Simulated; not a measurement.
**K4Hf5O12 — 39K nuclear quadrupole resonance**

Cell: a computed structure from the Materials Project (it need not be an observed phase).

Space group P-3m1 (No. 164); a = 5.7657, c = 10.3244 Å, γ = 120.00°.

| site | Wyckoff | site symmetry | x | y | z |
| --- | --- | --- | --- | --- | --- |
| K1 | 2c | 3m. | 0.0000 | 0.0000 | 0.3230 |
| K3 | 2d | 3m. | 0.3333 | 0.6667 | 0.1131 |
| Hf5 | 2d | 3m. | 0.3333 | 0.6667 | 0.4765 |
| Hf7 | 1a | -3m. | 0.0000 | 0.0000 | 0.0000 |
| Hf8 | 2d | 3m. | 0.3333 | 0.6667 | 0.7835 |
| O10 | 6i | .m. | 0.8350 | 0.1650 | 0.1212 |
| O16 | 6i | .m. | 0.5097 | 0.4903 | 0.3774 |

One atom of each set is listed.

Computed with an electronic-structure code: DFT, r2SCAN, plane waves and PAW, scalar-relativistic, 500 eV cutoff, Γ-centred 4×4×2 k-points, Fermi–Dirac smearing 0.02 eV.

39K: I = 3/2, Q = 60.30 mb (year-2017 value). Static lattice, zero field.

Q: Predict the zero-field 39K lines of each site.

A: For I = 3/2 there is one line, ν = (|C_Q|/2)(1 + η²/3)^½.

| site | atoms | V_zz (10²¹ V/m²) | C_Q (MHz) | η | line frequencies (MHz) |
| --- | --- | --- | --- | --- | --- |
| K1 | 2 | 1.63 | 2.38 | 0.00 | 1.19 |
| K3 | 2 | 2.14 | 3.12 | 0.00 | 1.56 |

Q: And for ⁴¹K (I = 3/2, Q = 73.40 mb) on K3?

A: C_Q scales with Q to 3.80 MHz, with lines at 1.90 MHz.

An axis of threefold or higher order runs through K1 and K3, so V_zz lies along it and η is zero.

Run time: the run behind this (21 atoms in its input) took 72 s of wall time on one thread of Arm Neoverse V2. The command was `dft run input.yaml --threads 1 --pin off --max-ram 2560MiB --backend cpu --events-out ev --progress --plain --runs-dir out`. The host was shared with other jobs. The program was a development build.
